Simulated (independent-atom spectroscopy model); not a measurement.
Calculated for a thin film: kinematic factor at the mean atomic weight, Rutherford cross section in the laboratory frame with L'Ecuyer screening, area = atoms × cross section. Energy loss, isotope splitting and nuclear resonances are left out, resolution is ideal, and atoms about as light as the ion give no peak. Conditions: 2 MeV ⁴He ions, scattering angle 170°.

Question: Which composition gives this spectrum?

```tsv
energy (keV)	relative intensity
300	9.1
725	74.2
995	100.0
```

In this model the signal per atom, relative to the largest, is 0.0912 for the peak at 300, 0.495 for the peak at 725, 1.00 for the peak at 995.

A. Na₂Be₃O₅
B. Na₆BeO₄
C. Na₂Be₂O₃
D. Na₆Be₈O₁₁

Answer: C. Assignments: 300 Be, 725 O, 995 Na. Intensity over signal per atom gives Be 9.1/0.0912 ≈ 100, O 74.2/0.495 ≈ 150, Na 100.0/1.00 ≈ 100, in the ratio 2 : 3 : 2.
